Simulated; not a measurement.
Troubleshooting: SrTa$_{2}$Bi$_{2}$S$_{9}$

SrTa$_{2}$Bi$_{2}$S$_{9}$ is taken as a randomly packed, unrelaxed cell, 14 atoms in the cell.

All numbers below come from DFT, r2SCAN, PAW, plane waves, scalar-relativistic.

```yaml
crystal:
  lattice:
    - [6.109648, -0.50285, 1.301478]
    - [0.368462, 7.579717, -0.945254]
    - [-0.377577, -0.618227, 7.154475]
  atoms:
    - { symbol: Bi, position: [0.71923, 0.298541, 0.739552] }
    - { symbol: Bi, position: [0.50537, 0.789821, 0.275514] }
    - { symbol: S, position: [0.881881, 0.640544, 0.694796] }
    - { symbol: S, position: [0.558317, 0.808298, 0.661017] }
    - { symbol: S, position: [0.206739, 0.928532, 0.606895] }
    - { symbol: Sr, position: [0.252352, 0.362258, 0.039491] }
    - { symbol: S, position: [0.276541, 0.552632, 0.579608] }
    - { symbol: S, position: [0.464097, 0.158873, 0.445881] }
    - { symbol: S, position: [0.942321, 0.71595, 0.364209] }
    - { symbol: S, position: [0.790554, 0.516615, 0.086843] }
    - { symbol: S, position: [0.675458, 0.460517, 0.426468] }
    - { symbol: S, position: [0.84819, 0.985145, 0.837379] }
    - { symbol: Ta, position: [0.994198, 0.101386, 0.357171] }
    - { symbol: Ta, position: [0.182054, 0.796573, 0.96681] }
hamiltonian:
  xc: r2scan
  pseudopotentials: { kind: paw }
basis:
  ecutwfc: 500
kpoints:
  mp_grid: { grid: [3, 2, 2] }
scf:
  occupations: { method: fermi_dirac, width: 0.05 }
  lower_state_search: "off"
  algorithm: density_mixing
  max_iter: 80
  mixing: { algorithm: anderson, ndim: 1, beta: 0.4, preconditioner: kerker }
output:
  forces: true
  stress: true
```

The starting density is a sum of atomic densities corrected by a trained network, so it is already close to self-consistency.

The run was started with:
```sh
dft run input.yaml --threads 2 --pin off --max-ram 5120MiB --backend cpu --events-out ev --progress --plain --runs-dir out
```

Time: 3.5 min on 2 threads of Arm Neoverse V1, with other jobs on the host, peak memory 1.1 GiB.

```
SCF iter   1: F=-56407.154244 eV  HF=-56407.177035 eV  |F-HF|=2.28e-2  |Δ(HF+E_count)|=         —  Δρ=9.00e-3  dr2=3.43e-1  dr2_τ=5.83e-2  ethr=1.77e-3  ⟨swp⟩=8.5  Hψ=2790  notcnv=0
SCF iter   2: F=-56407.298937 eV  HF=-56407.332249 eV  |F-HF|=3.33e-2  |Δ(HF+E_count)|=   1.55e-1  Δρ=5.85e-3  dr2=1.18e-1  dr2_τ=3.73e-3  ethr=2.85e-4  ⟨swp⟩=3.0  Hψ=1123  notcnv=0  defer=8
SCF iter   3: F=-56407.318857 eV  HF=-56407.334139 eV  |F-HF|=1.53e-2  |Δ(HF+E_count)|=   1.89e-3  Δρ=4.12e-3  dr2=5.98e-2  dr2_τ=2.36e-3  ethr=9.85e-5  ⟨swp⟩=1.0  Hψ=616  notcnv=0  defer=8
SCF iter   4: F=-56407.330249 eV  HF=-56407.336998 eV  |F-HF|=6.75e-3  |Δ(HF+E_count)|=   2.86e-3  Δρ=2.88e-3  dr2=3.10e-2  dr2_τ=1.11e-3  ethr=4.98e-5  ⟨swp⟩=1.0  Hψ=616  notcnv=0  defer=8
SCF iter   5: F=-56407.330110 eV  HF=-56407.338444 eV  |F-HF|=8.33e-3  |Δ(HF+E_count)|=   1.45e-3  Δρ=2.20e-3  dr2=2.27e-2  dr2_τ=1.04e-3  ethr=2.59e-5  ⟨swp⟩=1.0  Hψ=616  notcnv=0  defer=8
SCF iter   6: F=-56407.334569 eV  HF=-56407.339617 eV  |F-HF|=5.05e-3  |Δ(HF+E_count)|=   1.17e-3  Δρ=1.59e-3  dr2=1.33e-2  dr2_τ=7.49e-4  ethr=1.89e-5  ⟨swp⟩=1.1  Hψ=617  notcnv=0  defer=8
SCF iter   7: F=-56407.333460 eV  HF=-56407.340225 eV  |F-HF|=6.76e-3  |Δ(HF+E_count)|=   6.08e-4  Δρ=1.34e-3  dr2=1.21e-2  dr2_τ=7.67e-4  ethr=1.11e-5  ⟨swp⟩=1.8  Hψ=623  notcnv=0  defer=8
SCF iter   8: F=-56407.335778 eV  HF=-56407.340700 eV  |F-HF|=4.92e-3  |Δ(HF+E_count)|=   4.75e-4  Δρ=1.02e-3  dr2=8.16e-3  dr2_τ=6.53e-4  ethr=1.01e-5  ⟨swp⟩=1.5  Hψ=620  notcnv=0  defer=8
SCF iter   9: F=-56407.334844 eV  HF=-56407.340927 eV  |F-HF|=6.08e-3  |Δ(HF+E_count)|=   2.27e-4  Δρ=9.43e-4  dr2=8.40e-3  dr2_τ=6.76e-4  ethr=6.80e-6  ⟨swp⟩=2.0  Hψ=638  notcnv=0  defer=8
SCF iter  10: F=-56407.336172 eV  HF=-56407.341117 eV  |F-HF|=4.95e-3  |Δ(HF+E_count)|=   1.91e-4  Δρ=7.74e-4  dr2=6.44e-3  dr2_τ=6.21e-4  ethr=6.80e-6  ⟨swp⟩=2.0  Hψ=648  notcnv=0  defer=8
[... 60 iterations left out ...]
SCF iter  71: F=-56407.338647 eV  HF=-56407.341308 eV  |F-HF|=2.66e-3  |Δ(HF+E_count)|=   1.33e-6  Δρ=4.53e-4  dr2=2.89e-3  dr2_τ=3.11e-4  ethr=2.44e-6  ⟨swp⟩=2.0  Hψ=680  notcnv=0  defer=8
SCF iter  72: F=-56407.338682 eV  HF=-56407.341312 eV  |F-HF|=2.63e-3  |Δ(HF+E_count)|=   3.70e-6  Δρ=4.50e-4  dr2=2.86e-3  dr2_τ=3.08e-4  ethr=2.41e-6  ⟨swp⟩=2.0  Hψ=677  notcnv=0  defer=8
SCF iter  73: F=-56407.338715 eV  HF=-56407.341315 eV  |F-HF|=2.60e-3  |Δ(HF+E_count)|=   2.52e-6  Δρ=4.48e-4  dr2=2.82e-3  dr2_τ=3.04e-4  ethr=2.38e-6  ⟨swp⟩=1.9  Hψ=677  notcnv=0  defer=8
SCF iter  74: F=-56407.338750 eV  HF=-56407.341319 eV  |F-HF|=2.57e-3  |Δ(HF+E_count)|=   4.18e-6  Δρ=4.45e-4  dr2=2.79e-3  dr2_τ=3.00e-4  ethr=2.35e-6  ⟨swp⟩=2.0  Hψ=680  notcnv=0  defer=8
SCF iter  75: F=-56407.338785 eV  HF=-56407.341323 eV  |F-HF|=2.54e-3  |Δ(HF+E_count)|=   4.61e-6  Δρ=4.42e-4  dr2=2.76e-3  dr2_τ=2.97e-4  ethr=2.32e-6  ⟨swp⟩=2.0  Hψ=677  notcnv=0  defer=8
SCF iter  76: F=-56407.338820 eV  HF=-56407.341329 eV  |F-HF|=2.51e-3  |Δ(HF+E_count)|=   5.96e-6  Δρ=4.40e-4  dr2=2.73e-3  dr2_τ=2.93e-4  ethr=2.30e-6  ⟨swp⟩=2.0  Hψ=677  notcnv=0  defer=8
SCF iter  77: F=-56407.338833 eV  HF=-56407.341313 eV  |F-HF|=2.48e-3  |Δ(HF+E_count)|=   1.59e-5  Δρ=4.37e-4  dr2=2.69e-3  dr2_τ=2.90e-4  ethr=2.27e-6  ⟨swp⟩=2.0  Hψ=680  notcnv=0  defer=8
SCF iter  78: F=-56407.338860 eV  HF=-56407.341311 eV  |F-HF|=2.45e-3  |Δ(HF+E_count)|=   2.74e-6  Δρ=4.35e-4  dr2=2.66e-3  dr2_τ=2.87e-4  ethr=2.25e-6  ⟨swp⟩=1.0  Hψ=1269  notcnv=0
SCF iter  79: F=-56407.338887 eV  HF=-56407.341309 eV  |F-HF|=2.42e-3  |Δ(HF+E_count)|=   1.21e-6  Δρ=4.32e-4  dr2=2.63e-3  dr2_τ=2.83e-4  ethr=2.22e-6  ⟨swp⟩=1.0  Hψ=1269  notcnv=0
SCF iter  80: F=-56407.338914 eV  HF=-56407.341308 eV  |F-HF|=2.39e-3  |Δ(HF+E_count)|=   1.04e-6  Δρ=4.30e-4  dr2=2.60e-3  dr2_τ=2.80e-4  ethr=2.19e-6  ⟨swp⟩=1.0  Hψ=1265  notcnv=0
did not converge after 80 iterations: dr2 = 2.60e-3 (threshold 1.00e-7), under the density mixer `anderson` [...]
```

Q: What is going wrong, and which changes make it converge?

A: The residual is still falling at the end, but too slowly: by 2.1 decades in 80 iterations (from 3.4e-01 to 2.6e-03 eV); the run has run out of iterations. The setting at fault is “linear mixing, β 0.4, Kerker”: with the default settings (MSR1 mixing, preconditioner LDOS) the same cell converges in 9 iterations, with no gap on the k-mesh. Changes that cure it: mixing history raised to 8 (13 iterations); a switch to direct minimisation allowed after 20 iterations, with a limit of 80 (26 iterations). No help: preconditioner removed (cycles, last residual 5e+03 eV); iteration limit raised to 200 (still too slow, last residual 6e-04 eV).
